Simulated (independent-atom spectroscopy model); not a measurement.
**X-ray reflectivity of SiO₂ / GaN / Zr / Au / SiC**

Simulated: specular X-ray reflectivity by Parratt recursion with Névot-Croce roughness and Henke factors; no beam divergence or background; θ is the grazing angle of incidence, not 2θ. Photon energy 8047.8 eV; layers from the top.

```
layer  density (g/cm³)  thickness (nm)  roughness of its top (nm)
 SiO₂             2.06            21.2                       0.17
  GaN             6.08            1.82                       0.61
   Zr             6.18            2.13                       0.37
   Au            17.38              22                       0.71
  SiC             3.21       substrate                       0.19
```

(θ (°), log₁₀ R): (0.070, 0.00), (0.090, -0.01), (0.110, -0.01), (0.130, -0.01), (0.150, -0.01), (0.170, -0.01), (0.190, -0.02), (0.210, -0.03), (0.230, -0.05), (0.250, -0.10), (0.270, -0.13), (0.290, -0.09), (0.310, -0.07), (0.330, -0.07), (0.350, -0.09), (0.370, -0.12), (0.390, -0.14), (0.410, -0.15), (0.430, -0.15), (0.450, -0.17), (0.470, -0.21), (0.490, -0.29), (0.510, -0.43), (0.530, -0.64), (0.550, -0.92), (0.570, -1.10), (0.590, -1.06), (0.610, -1.21), (0.630, -1.70), (0.650, -2.74), (0.670, -2.99), (0.690, -2.20), (0.710, -1.78), (0.730, -1.65), (0.750, -1.80), (0.770, -2.26), (0.790, -3.40), (0.810, -3.60), (0.830, -2.96), (0.850, -2.43)

The reflectivity stays below one half from 0.51° on. Away from its ends the grid shows 4 minima deeper than 0.02 in log₁₀ R, and log₁₀ R is -2.4 at 0.85°.
